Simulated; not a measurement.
Relaxed-ion elastic tensor of ScAl$_{3}$ (Cu3Au type, Pm-3m) in GPa (Voigt order), LDA (plane waves, PAW); density 3.19 g/cm³, 16.38 Å³ per atom.

```
 200  45.1  45.1   0.0   0.0   0.0
45.1   200  45.1   0.0   0.0   0.0
45.1  45.1   200   0.0   0.0   0.0
 0.0   0.0   0.0  80.5   0.0   0.0
 0.0   0.0   0.0   0.0  80.5   0.0
 0.0   0.0   0.0   0.0   0.0  80.5
```

Q: Is the crystal mechanically stable?

A: Yes: the smallest eigenvalue of C is 80.5 GPa.

Q: Work out the Voigt, Reuss and Hill averages.

A: K_V = 96.6, K_R = 96.6, K_H = 96.6; G_V = 79.2, G_R = 79.2, G_H = 79.2 GPa.

Q: Give Young's modulus, Poisson's ratio, Pugh's ratio and the universal anisotropy index.

A: E = 9KG/(3K + G) = 187 GPa; ν = 0.18; K/G = 1.22 (brittle by the Pugh limit of 1.75); A_U = 5G_V/G_R + K_V/K_R − 6 = 0.00.

Q: Estimate the sound speeds and the Debye temperature.

A: v_l = √((K + 4G/3)/ρ) = 7960 m/s, v_t = √(G/ρ) = 4980 m/s, mean 5490 m/s; Θ = (h/k)(3n/4πV)^(1/3) v_m = 643 K.

Q: Give the Zener ratio and Young's modulus along [100], [110] and [111].

A: A = 2C44/(C11 − C12) = 1.04; 1/E = S11 − 2(S11 − S12 − S44/2)Γ with Γ = 0, 1/4, 1/3 gives 183, 188, 189 GPa.

Q: Solve the Christoffel equation for the three sound speeds along [100], [110], [111].

A: Eigenvalues of C_ijkl n_j n_l equal ρv². In km/s, slowest first: [100] 5.02, 5.02, 7.91; [110] 4.92, 5.02, 7.97; [111] 4.96, 4.96, 7.99.

The cell was relaxed with LDA under the symmetry of its start. The run is not spin-polarised. As this level gives no gap, shear constants depend on the k-mesh and smearing (Fermi–Dirac, 0.1 eV here).

Potentials: the earlier of the program's two PAW sets. The files were generated under PBE; for other functionals the program regenerates the frozen cores, and for LDA and PBEsol the local potential too.
